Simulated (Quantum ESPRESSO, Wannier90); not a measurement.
## WS2 monolayer, plane waves to Wannier functions

```
WS2
1.0
    3.18422     0.00000     0.00000
   -1.59211     2.75762     0.00000
    0.00000     0.00000    17.11998
W S
1 2
Cartesian
 -1.59211   0.91921   0.00000
  1.59211  -0.91921  -1.55999
  1.59211  -0.91921   1.55999
```

Structure: Materials Project mp-224, symmetrised, not relaxed again. Level: PBEsol, no spin polarisation, no spin-orbit coupling; pw.x of Quantum ESPRESSO at 60 Ry with PseudoDojo potentials, 12×12×1 k-points, Wannier90. Density: 12×12×1 mesh, cold smearing 0.01 Ry. The layer is cut from the bulk entry, unrelaxed, and repeats every 17.1 Å along c. Spin-orbit coupling is left out although heavy elements are present.

Energies are relative to the valence-band maximum.

**Bands.** A Kohn-Sham gap of 1.77 eV opens above band 13. 4 filled groups are cut off by gaps; the highest, bands 7–13, spans -6.51 to 0.00 eV and is S 3p 60 %, W 5d 32 %.

**Model.** 11 functions (W d, S p) from bands 7-27, frozen to 3.27 eV, reach Ω_I = 18.88 Å² and follow pw.x to 0.7 meV rms (states up to 2.8 eV relative to the valence-band maximum).

**Frozen window.** Edge, Ω_I and misfit go 2.3 eV, 17.73 Å², 26 meV; 3.3 eV, 18.88 Å², 0.7 meV; 4.3 eV, 19.82 Å², 0.4 meV. Ω_I never falls as the edge rises, since each frozen state takes freedom from the choice of the smoothest subspace. The edges under the compared range leave its upper states unfrozen, and their misfit is the largest.

**Outer window.** The setting "outer window to 5.85 eV" raises Ω_I to 20.12 Å², as fewer states are left to mix in, and the misfit goes to 0.4 meV.

**Stops.** With the frozen window to 7.27 eV the program stops (More states in the frozen window than target WFs).
